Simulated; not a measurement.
CdTe (wurtzite)

```yaml
crystal:
  lattice:
    - [4.63154, 0.00000, 0.00000]
    - [-2.31577, 4.01103, 0.00000]
    - [0.00000, 0.00000, 7.59565]
  atoms:
    - { symbol: Cd, position: [0.33333, 0.66667, 0.00028] }
    - { symbol: Cd, position: [0.66667, 0.33333, 0.50028] }
    - { symbol: Te, position: [0.33333, 0.66667, 0.37472] }
    - { symbol: Te, position: [0.66667, 0.33333, 0.87472] }
```

E(V) scan at fixed shape, V₀ the volume above. The atoms relax within the cell's symmetry.

These are r2SCAN (plane waves to 500 eV, PAW, scalar-relativistic) values and carry that method's errors. k mesh 8×8×5 (Γ-centred), Fermi-Dirac smearing 0.05 eV. The energy includes the smearing's −TS. CdTe was relaxed with its symmetry unable to fall. Spin-orbit coupling is left out, though Te is heavy. This structure of CdTe comes from the Materials Project and wasn't matched to a measured cell, so whether it has been observed is unchecked; the measured ambient cells at hand have space group No. 216. ΔE is measured from the relaxed starting cell.

Q: What ΔE (meV/atom) does the calculation give at V/V₀ = 0.900, 0.925, 0.950, 0.975, 1.025, 1.050, 1.075, 1.100?

A: 
| V/V₀ | ΔE (meV/atom) |
|---|---|
| 0.900 | 53.9 |
| 0.925 | 28.8 |
| 0.950 | 12.2 |
| 0.975 | 2.9 |
| 1.025 | 2.6 |
| 1.050 | 10.0 |
| 1.075 | 21.6 |
| 1.100 | 36.8 |

(Under strain, the slope of the energy per volume gives the stress and its curvature an elastic modulus.)
